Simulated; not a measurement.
In plane-wave PAW PBE, CaO in the zinc blende structure (F-43m) relaxes to a = 5.243 Å. Ca has 4 nearest neighbours from 2.27 Å (tetrahedral); O has 4 nearest neighbours from 2.27 Å (tetrahedral). Against the elements it lies at -2.75 eV/atom, with no fitted shifts.

It is gapped at this level: 3.27 eV (indirect). The valence maximum lies at W and the conduction minimum at Γ. The electron mass is 0.43 mₑ (isotropic).

The bulk modulus is 75.8 GPa.

The start of the workflow was typed in or built on a structure type; neither database checked (COD, Materials Project) lists it. It is not the phase usual at ambient conditions (space group No. 225). The cell was relaxed with PBE under the symmetry of its start; its stability against distortions is not shown here. The references are the lowest solids computed at this level, not always the standard phases (solids in place of the gases).

Potentials: the later of the program's two PAW sets.
